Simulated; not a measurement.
A run. Input:

Input:
```yaml
crystal:
  lattice:
    - [4.7654465691, 0.0, 0.0]
    - [0.0, 4.7654465691, 0.0]
    - [0.0, 0.0, 4.7654465691]
  atoms:
    - { symbol: La, position: [0.0, 0.0, 0.0] }
    - { symbol: In, position: [0.5, 0.0, 0.5] }
    - { symbol: In, position: [0.0, 0.5, 0.5] }
    - { symbol: In, position: [0.5, 0.5, 0.0] }
kpoints:
  mp_grid: { grid: [9, 9, 9] }
  band_path:
    path:
      - [[0.0, 0.0, 0.0], [0.0, 0.5, 0.0], [0.5, 0.5, 0.0], [0.0, 0.0, 0.0], [0.5, 0.5, 0.5], [0.0, 0.5, 0.0]]  # Γ-X-M-Γ-R-X
      - [[0.5, 0.5, 0.5], [0.5, 0.5, 0.0]]  # R-M
    npoints: 18
hamiltonian:
  xc: r2scan
  pseudopotentials: { kind: paw }
scf:
  n_extra_bands: 8
  convergence: { dr2_threshold: 0.0000000001 }
  occupations: { method: gaussian, width: 0.1 }
checkpoint: { write: metal.run }
output:
  forces: true
  stress: true
  eigenvalues: true
  cutoff_correction: 700 eV
  dos:
    e_range: [-15.0, 12.0]
    de: 0.05
    nscf_kmesh: { grid: [13, 13, 13] }
    projected: { site_lists: { cell: [In, La] } }
```

Output (shortened):

```
La: projections on atomic orbitals take those of the free atom [Kr 4d10] 4f0 5s2 5p6 5d1 6s2, of charge +0.00 (hamiltonian.pseudopotentials.projection_atoms) …
Pseudopotential: La, paw, valence charge 11
Pseudopotential: In, paw, valence charge 13
Functional definition: r2SCAN
Crystal: 4 atoms, lattice volume = 108.221 Å³
Basis set: ecut = 500 eV, 2777 PW (Γ), exchange–correlation on 144×144×144 points (64 copies of the dense FFT grid, shifted against one another)
Bands: 33, of which v1, the nominal top of the filled ones, is band 25 counted from 1 (24 counted from 0)
Symmetry: 48 space group operations
Space group: Pm-3m (ITA 221), of the structure as read, at distance tolerance 4.8e-5 Å
k-points: 35 of 729
SCF iter   1: F=—  HF=-23102.434265 eV  |F-HF|=—  |Δ(HF+E_count)|=         —  Δρ=8.19e-3  dr2=6.72e-2  dr2_τ=1.18e-2  ethr=1.77e-3  ⟨swp⟩=5.9  Hψ=5133  notcnv=0  defer=2
preconditioner: auto → Kerker (q_TF=auto, 2.399 Å⁻¹)
SCF iter   2: F=—  HF=-23102.508872 eV  |F-HF|=—  |Δ(HF+E_count)|=   7.46e-2  Δρ=3.93e-3  dr2=2.16e-2  dr2_τ=4.56e-4  ethr=1.34e-4  ⟨swp⟩=2.1  Hψ=2522  notcnv=0  defer=74
SCF iter   3: F=—  HF=-23102.504860 eV  |F-HF|=—  |Δ(HF+E_count)|=   4.01e-3  Δρ=7.02e-4  dr2=9.73e-4  dr2_τ=5.80e-5  ethr=4.31e-5  ⟨swp⟩=2.7  Hψ=2263  notcnv=0  defer=71
SCF iter   4: F=—  HF=-23102.505003 eV  |F-HF|=—  |Δ(HF+E_count)|=   1.43e-4  Δρ=2.81e-4  dr2=1.60e-4  dr2_τ=2.24e-6  ethr=1.95e-6  ⟨swp⟩=2.1  Hψ=2166  notcnv=0  defer=70
SCF iter   5: F=—  HF=-23102.505052 eV  |F-HF|=—  |Δ(HF+E_count)|=   4.87e-5  Δρ=8.96e-5  dr2=1.41e-5  dr2_τ=6.57e-8  ethr=3.20e-7  ⟨swp⟩=2.0  Hψ=1941  notcnv=0  defer=70
SCF iter   6: F=—  HF=-23102.505054 eV  |F-HF|=—  |Δ(HF+E_count)|=   2.58e-6  Δρ=2.30e-5  dr2=1.10e-6  dr2_τ=6.67e-9  ethr=2.81e-8  ⟨swp⟩=2.0  Hψ=1938  notcnv=0  defer=70
SCF iter   7: F=—  HF=-23102.505059 eV  |F-HF|=—  |Δ(HF+E_count)|=   4.53e-6  Δρ=8.93e-6  dr2=2.55e-7  dr2_τ=1.24e-9  ethr=2.21e-9  ⟨swp⟩=2.7  Hψ=2045  notcnv=0  defer=69
SCF iter   8: F=—  HF=-23102.505059 eV  |F-HF|=—  |Δ(HF+E_count)|=   2.19e-8  Δρ=2.31e-6  dr2=6.17e-9  dr2_τ=1.60e-10  ethr=5.11e-10  ⟨swp⟩=2.0  Hψ=1930  notcnv=0  defer=69
SCF iter  10: F=-23102.505059 eV  HF=-23102.505059 eV  |F-HF|=7.28e-12  |Δ(HF+E_count)|=  2.66e-10  Δρ=1.46e-7  dr2=3.44e-11  dr2_τ=3.42e-13  ethr=1.00e-12  ⟨swp⟩=9.9  Hψ=6624  notcnv=0
SCF 1 converged in 10 iterations: F = -23102.505059 eV  dr2 = 3.44e-11
NSCF: frozen V_eff on 110 k-points
NSCF: frozen V_eff on 84 k-points
SCF converged after 10 iterations
Free energy (F): -23102.505059 eV
Harris-Foulkes:  -23102.505059 eV  (|F-HF|=7.28e-12)
Internal energy: -23102.498902 eV  (E = F + TS)
E sigma→0 (E₀):  -23102.501980 eV
Entropy (-TS):   -0.006157 eV (-1.539 meV/atom)
Estimated correction to a cutoff of 700 eV: -0.002702 eV
Fermi energy:    11.181364 eV
--- Per-component energies (eV) ---
  E_band       = -99.428455
  E_kinetic    = 919.529605
  E_local      = -3545.476728  (includes V_loc(G=0)·N_el)
  E_nonlocal   = 1192.432947
  E_hartree    = 1389.418025
  E_xc         = -737.374585
  E_vxc        = -484.434136  (∫ρ·V_xc dr)
  E_paw        = -17984.405632  (= ΣΔE_a)
  E_vpaw       = -991.405896  (= ΣTr[D̂ρ^β])
  E_aug_tail   = 0.000023  (compensation charges beyond the density's cutoff)
  E_vtau       = 31.089404  (kinetic-family band-sum trace: ∫τ·v_τ [+ j·A + Jᵃ·Aᵃ] dr)
  E_ewald      = -4339.587707
  E_core_change = 2.965150  (= ΣΔE_core)
  E_smearing   = -0.006157  (= −TS)
  E_closure    = 0.000000  (closes the sum)
  Σ components = -23102.505059   (vs F -23102.505059, Δ=0.00e0)
  [band-id]    e_kinetic+e_local+e_nonlocal+2·e_hartree+e_vxc+e_vpaw+e_augmentation_tail+e_vtau = -99.428731   (vs E_band -99.428455, Δ=-2.75e-4)
--- Forces (eV/Å), atoms counted from 1 ---
  atom   1  La     0.00000000     0.00000000     0.00000000
  atom   2  In     0.00000000     0.00000000     0.00000000
  atom   3  In     0.00000000     0.00000000     0.00000000
  atom   4  In     0.00000000     0.00000000     0.00000000
  max |Σ_I F_I| component: 0.0 eV/Å
--- Stress (GPa, compression-positive) ---
       -0.001560       0.000000       0.000000
        0.000000      -0.001560       0.000000
        0.000000       0.000000      -0.001560
  P = ⅓ Tr σ = -0.0016 GPa (-0.016 kbar)
--- Band table (eV; the first three rows and the last of 35) ---
  k-point 0: bands = ["-22.5431", "-5.8806", "-5.8806", "-5.8806", "-4.0123", "-4.0123", "-4.0123", "-3.9913", "-3.8567", "-3.8567", "-3.7469", "-3.7469", "-3.7469", "-3.6676", "-3.6676", "-3.5292", "-3.5108", "-3.5108", "-3.5108", "2.2859", "8.1085", …
  k-point 1: bands = ["-22.5425", "-5.9064", "-5.8878", "-5.8878", "-4.0091", "-3.9959", "-3.9959", "-3.9780", "-3.8503", "-3.8471", "-3.7500", "-3.7374", "-3.7374", "-3.6734", "-3.6674", "-3.5365", "-3.5261", "-3.5261", "-3.5108", "2.3965", "7.6416", …
  k-point 2: bands = ["-22.5410", "-5.9698", "-5.9056", "-5.9056", "-4.0007", "-3.9502", "-3.9502", "-3.9421", "-3.8342", "-3.8202", "-3.7583", "-3.7130", "-3.7130", "-3.6914", "-3.6672", "-3.5698", "-3.5698", "-3.5574", "-3.5108", "2.7192", "6.7250", …
  k-point 34: bands = ["-22.5309", "-5.9833", "-5.9743", "-5.9743", "-3.9057", "-3.8957", "-3.8957", "-3.8841", "-3.8500", "-3.8500", "-3.8407", "-3.7230", "-3.7174", "-3.7174", "-3.7016", "-3.7016", "-3.5445", "-3.5445", "-3.5351", "5.7836", "6.1162", …
```

Cost: about 80 core-seconds (a rough figure) on shared cores.

The first step of the workflow began from a Materials Project structure, measured or hypothetical; the Crystallography Open Database copy checked does not list it. With La and In taken as one species the cell has the higher symmetry Fm-3m; the ordering of the two on this fcc lattice is of the AuCu₃ type. Whether it is the stable phase at ambient conditions was not checked. The r²SCAN relaxation kept the symmetry of its start; its stability against distortions is not shown here. Scalar-relativistic: spin–orbit coupling is off unless named, which matters more the heavier the elements.

Potentials: the later of the program's two PAW sets.

The program is a plane-wave DFT code.
